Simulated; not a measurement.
Ca7Pd and its competing phases

These are results of DFT PBE, scalar-relativistic, plane waves, PAW, not measurements. Settings: cutoff 420 eV, Γ-centred meshes spaced at most about 0.3 Å⁻¹, and about 0.25 Å⁻¹ or finer for metals (2π included), Gaussian smearing. No spin polarisation.

Energies over the elements count from the elements' standard structures at the same level, with no fitted energy shifts.

These are static total energies at zero pressure.

The competitors are the elements and 7 reference phases of this chemical system (from databases or known types: Ca3Pd, Ca3Pd2, Ca5Pd2, CaPd, CaPd2, CaPd3, CaPd5), relaxed at the same level; other known phases may be missing.

The candidate was reached from: random cell.

```
CELL_PARAMETERS angstrom
-4.16102 4.16102 4.16102
4.16102 -4.16102 4.16102
4.16102 4.16102 -4.16102
ATOMIC_POSITIONS crystal
Ca 0.00000 0.50000 0.50000
Ca 0.50000 0.00000 0.50000
Ca 0.50000 0.50000 0.00000
Ca 0.44295 0.44295 0.44295
Ca 0.00000 0.00000 0.55705
Ca 0.00000 0.55705 0.00000
Ca 0.55705 0.00000 0.00000
Pd 0.00000 0.00000 0.00000
```

The lowest competing mixture at this composition:

```tsv
phase	space group	source	share of atoms	ΔE_f (eV/atom)
Ca	-	element	0.5000	0.000
Ca3Pd	Pnma (No. 62)	Materials Project	0.5000	-0.438
```

Question: What are the hull's energy here, the candidate's formation energy and its margin?

Answer: The hull lies at -0.219 eV/atom, the weighted sum of the last column. The candidate has 0.006 eV/atom, which is 0.23 eV/atom above it. The candidate matches no cell in the subsets of the Crystallography Open Database and the Materials Project at hand. The margin is far too high for a likely synthesis.
